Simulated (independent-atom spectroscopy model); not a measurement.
# TbNi₄Au: electron backscattering and penetration

Material: TbNi₄Au, density 11.891 g/cm³ (from a DFT-relaxed cell). Monte Carlo simulation with 6000 electron tracks, free-atom Dirac elastic cross sections and the Joy-Luo stopping power; no straggling, secondaries or channelling.

Input settings:

```yaml
task: "sem"
elements: ["Tb", "Ni", "Au"]
counts: [1, 4, 1]
density: 11.891   # g/cm^3
beam_energy: [10, 20, 25]   # keV
tilt: 0   # deg
```

Beam tilt 0° from the normal.

| beam (keV) | backscatter coefficient | mean exit energy / beam energy | depth holding 99 % of tracks (nm) | median deposition depth (nm) | radius holding 90 % of exits (nm) |
| --- | --- | --- | --- | --- | --- |
| 10 | 0.39 | 0.72 | 260 | 78 | 140 |
| 20 | 0.40 | 0.74 | 790 | 240 | 410 |
| 25 | 0.40 | 0.74 | 1100 | 330 | 610 |

Run: 1.8 s of CPU time on 1 thread of Intel(R) Xeon(R) Processor @ 2.60GHz (shared host), peak memory 0.87 GiB.
